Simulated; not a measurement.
KNbO3 (cubic perovskite)

```
KNbO3
1.0
    4.02640     0.00000     0.00000
    0.00000     4.02640     0.00000
    0.00000     0.00000     4.02640
K Nb O
1 1 3
Cartesian
  0.00000   0.00000   0.00000
  2.01320   2.01320   2.01320
  0.00000   2.01320   2.01320
  2.01320   2.01320   0.00000
  2.01320   0.00000   2.01320
```

Method: PBE (plane waves to 420 eV, PAW, scalar-relativistic). DFPT wavenumbers on a 8×8×8 k mesh, in cm⁻¹; i marks imaginary ones, q is in fractions of the reciprocal vectors of the cell shown, and the three acoustic modes at Γ are left out. The non-analytic (LO-TO) term is not included, so polar modes at Γ have their transverse values. KNbO3 is run without spin polarisation. KNbO3 was relaxed with its symmetry unable to fall. This is a high-temperature form of KNbO3.

Q: Is the structure dynamically stable at Γ, X = (0.5, 0.0, 0.0), M = (0.5, 0.5, 0.0), R = (0.5, 0.5, 0.5)?

A: Unstable at this level: the lowest mode is 237i cm⁻¹ at Γ.

Q: List the wavenumbers at Γ, X = (0.5, 0.0, 0.0), M = (0.5, 0.5, 0.0), R = (0.5, 0.5, 0.5), with degeneracies.

A: 
```tsv
q	wavenumbers (cm⁻¹)
Γ	237i (×3), 180 (×3), 253 (×3), 466 (×3)
X = (0.5, 0.0, 0.0)	188i (×2), 140 (×2), 157 (×2), 182, 243, 275, 322 (×2), 426 (×2), 447, 766
M = (0.5, 0.5, 0.0)	145i, 151 (×2), 157, 159, 259 (×2), 321 (×2), 344, 389 (×2), 428, 434, 814
R = (0.5, 0.5, 0.5)	152 (×3), 172 (×3), 338 (×3), 377 (×2), 413 (×3), 847
```
